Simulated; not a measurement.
ReS2:
```xyz
3
Lattice="1.6570 0.9567 6.9832 -1.6570 0.9567 6.9832 0.0000 -1.9134 6.9832" Properties=species:S:1:pos:R:3 pbc="T T T"
Re     0.0000     0.0000    20.9493
S      0.0000     0.0000    15.4080
S      0.0000     0.0000    12.5243
```

Relaxed with PBE. Special points in fractions of this cell's reciprocal vectors: Γ (0.000, 0.000, 0.000); T (0.500, 0.500, 0.500); H2 (0.821, 0.179, 0.500); H0 (0.500, -0.179, 0.179); L (0.500, 0.000, 0.000); S0 (0.340, -0.340, 0.000); S2 (0.660, 0.000, 0.340); F (0.500, 0.000, 0.500).

Q: List the band energies nearest the Fermi level at these points for PBE (plane waves, PAW).

A: In eV from the Fermi level; about four levels below and three above (degenerate sets whole), none deeper than 8.9 eV; points with the same levels are listed once.

```csv
k,below,above
Γ,-4.15 -4.15 -2.68 -1.69,0.59 0.59 1.15 1.15
T,-4.15 -4.15 -3.46 -1.30,0.60 0.60 1.13 1.13
H2,-4.81 -3.66 -2.29 -1.20,1.49 1.71 2.72
L,-3.69 -3.25 -2.72 -0.14,0.13 2.10 2.56
S0,-4.79 -3.67 -2.27 -1.22,1.50 1.72 2.72
F,-3.70 -3.39 -2.68 -0.14,0.14 1.94 2.63
```

Space group R3m. A made-up cell: these elements were put on the sites of a structure type; neither database checked (COD, Materials Project) lists it. Whether it is the stable phase at ambient conditions was not checked. The PBE relaxation kept the symmetry of its start; whether a distortion lowers the energy is not shown. No spin polarisation was allowed. A crystal of weakly bound layers computed without a dispersion correction: the cell and the soft elastic constants depend strongly on that. With an odd number of electrons in the cell and no spin polarisation, the count alone makes it a metal. Spin–orbit coupling is left out wherever it is not named.

Potentials: the later of the program's two PAW sets.
